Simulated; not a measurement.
# Magnetic orders of TaO3

These are results of an electronic-structure code, DFT r2SCAN, scalar-relativistic, plane waves, PAW, not measurements.

```cif
data_structure
_symmetry_space_group_name_H-M 'P 1'
_symmetry_Int_Tables_number 1
_cell_length_a 3.9603
_cell_length_b 3.9603
_cell_length_c 3.9603
_cell_angle_alpha 90.000
_cell_angle_beta 90.000
_cell_angle_gamma 90.000
_cell_volume 62.12
loop_
_atom_site_label
_atom_site_type_symbol
_atom_site_fract_x
_atom_site_fract_y
_atom_site_fract_z
_atom_site_occupancy
Ta1 Ta 0.50000 0.50000 0.50000 1
O1 O 0.00000 0.50000 0.50000 1
O2 O 0.50000 0.50000 0.00000 1
O3 O 0.50000 0.00000 0.50000 1
```

* plane-wave cutoff: 500 eV
* Γ-centred k-mesh: 10×10×10
* occupation rule: Gaussian smearing, 0.1 eV
* list of starting moments (μB, in atom order): 0 1 1 1
* check for lower electronic states after the SCF: off

Each order was relaxed in cell and atoms. Signs run over the atoms with starting moments. r2SCAN tends to overstate moments in metals, so a weak moment here may be absent in the real material. Site moments are spin moments in atom-centred spheres that scale with the neighbour distance. The states are those that the runs reached from these starts; a lower one can exist.

```json
{"start": "no spin", "ends": "non-magnetic", "energy above lowest (meV/atom)": "23.1", "site moments (μB)": "none over 0.05", "gap on mesh (eV)": "metal", "volume (Å³/atom)": "15.09"}
{"start": "ferromagnetic", "ends": "ferromagnetic", "energy above lowest (meV/atom)": "0.00", "site moments (μB)": "Ta -0.06, O +0.35 (×3)", "gap on mesh (eV)": "metal", "volume (Å³/atom)": "15.15"}
{"start": "ferrimagnetic in the cell, signs ++-", "ends": "ferromagnetic", "energy above lowest (meV/atom)": "0.00", "site moments (μB)": "Ta -0.06, O +0.35 (×3)", "gap on mesh (eV)": "metal", "volume (Å³/atom)": "15.15"}
```

Cost: 3 timed runs behind this (r2SCAN cell relaxation; inputs of 4 atoms) took 46 s to 4.7 min of wall time each, on one thread of Arm Neoverse V1. Launch command: `dft run input.yaml --threads 1 --pin off --max-ram 2560MiB --backend cpu --events-out ev --progress --plain --runs-dir out`. The hosts were shared with other jobs. The program was a development build.
